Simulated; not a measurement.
**PaTe in the CsCl-type structure**

Computed with an electronic-structure code (plane waves, PAW, 420 eV cutoff): PBEsol, scalar-relativistic, collinear spin, 8×8×8 k-mesh, Gaussian smearing of 0.05 eV; PAW files: the program's generated set soft_2.

Space group Pm-3m (No. 221). a = 3.673 Å, b = 3.673 Å, c = 3.673 Å, α = 90.00°, β = 90.00°, γ = 90.00°
```
atom  site  symmetry       x       y       z
  Pa    1a      m-3m  0.0000  0.0000  0.0000
  Te    1b      m-3m  0.5000  0.5000  0.5000
```

This is a trial structure: such lanthanide and actinide compounds mostly take the rock-salt structure.

Magnetic state: non-magnetic, site spin moments none.

The cell above was scaled in volume, its shape and atoms being fixed by the lattice's symmetry. Energies are counted from the cell above.

Cell and atoms are those of this level's equilibrium.

```tsv
V (Å³/atom)	ΔE (meV/atom)	P from the stress (GPa)
23.777	14.67	4.96
24.272	3.50	2.34
24.767	0.00	0.00
25.263	3.34	-2.09
25.758	12.82	-3.96
```

Question: Do the energies and the pressures agree? Compare −ΔE/ΔV between neighbouring points (1 meV/Å³ = 0.1602 GPa) with the mean of their pressures.

Answer: 
```
interval (Å³/atom)  −ΔE/ΔV (GPa)  mean P (GPa)
    23.78 to 24.27           3.6           3.7
    24.27 to 24.77           1.1           1.2
    24.77 to 25.26          -1.1          -1.0
    25.26 to 25.76          -3.1          -3.0
```
They differ by 0.04 GPa at most.

Question: What do the two routes give for V0, B0 and B0′?

Answer: A third-order Birch–Murnaghan fit of the energies: V0 = 24.76 Å³/atom, B0 = 111 GPa, B0′ = 4.6. A polynomial of P in ln V, with B = −dP/d ln V at P = 0: V0 = 24.77 Å³/atom, B0 = 111 GPa, B0′ = 4.6.

B0·V0 = 110.7 GPa × 24.76 Å³ = 17.12 eV/atom sets the scale: near the minimum ΔE ≈ ½ B0 V0 x², with x = V/V0 − 1, and a pressure of 1.1 GPa squeezes the volume by about 1 %. At the ends of the curve: x = −4.0 % predicts 13.6 meV/atom and the run gives 14.7; x = +4.0 % predicts 13.8 meV/atom and the run gives 12.8. The curve is steeper than the parabola on the compressed side and flatter on the expanded side: the bulk modulus rises with pressure.

Spin–orbit coupling, which matters for such heavy elements, is left out. The starting moments died out; a magnetic state reached from other starts isn't excluded. The run is a metal.

Time and hardware: 5 of the runs behind this (inputs of 2 atoms) took 2.8 to 5.9 s of wall time each (median 3.1 s), on 4 threads of Arm Neoverse V2. Launch command: `dft run input.yaml --threads 4 --pin off --max-ram 4096MiB --backend cpu --events-out ev --progress --plain --runs-dir out`. The hosts were shared with other jobs. The program was a development build.
